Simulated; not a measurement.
Problem. GaCo (CsCl type, space group No. 221) is relaxed with DFT-PBEsol with PAW potentials. What lattice parameters of the conventional cell result?

Solution. a = 2.840 Å.

Space group Pm-3m (CsCl type). The cell was relaxed with PBEsol under the symmetry of its start; of distortions, only those at the zone centre were tested. The workflow began spin-polarised and lost its moments.

Potentials: the later of the program's two PAW sets.
